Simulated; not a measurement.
Li (bcc (W type), space group No. 229) at seven volumes, DFT-PBEsol with PAW potentials, scaled uniformly. One row is withheld.

```json
[
 {"V (Å³/atom)": "18.430", "P (GPa)": "1.51"},
 {"V (Å³/atom)": "19.038", "P (GPa)": "0.94"},
 {"V (Å³/atom)": "19.646", "P (GPa)": "0.44"},
 {"V (Å³/atom)": "20.253", "P (GPa)": "0.00"},
 {"V (Å³/atom)": "20.861", "P (GPa)": "-0.38"},
 {"V (Å³/atom)": "21.468", "P (GPa)": "?"},
 {"V (Å³/atom)": "22.076", "P (GPa)": "-1.02"}
]
```

### Question
Fit the shown pressures and predict the withheld one.

### Answer
Third-order Birch–Murnaghan: P = (3/2)B₀(x^(7/2) − x^(5/2))[1 + (3/4)(B′ − 4)(x − 1)] with x = (V₀/V)^(2/3). Least squares on the six rows gives V₀ = 20.256 Å³/atom, B₀ = 13.68 GPa, B′ = 3.32. At V = 21.468, x = 0.9620 and P = -0.72 GPa. The run itself gave -0.72 GPa.

Space group Im-3m (bcc (W type)). The PBEsol relaxation kept the symmetry of its start.

Potentials: the earlier of the program's two PAW sets. The files were generated under PBE; for other functionals the program regenerates the frozen cores, and for LDA and PBEsol the local potential too.
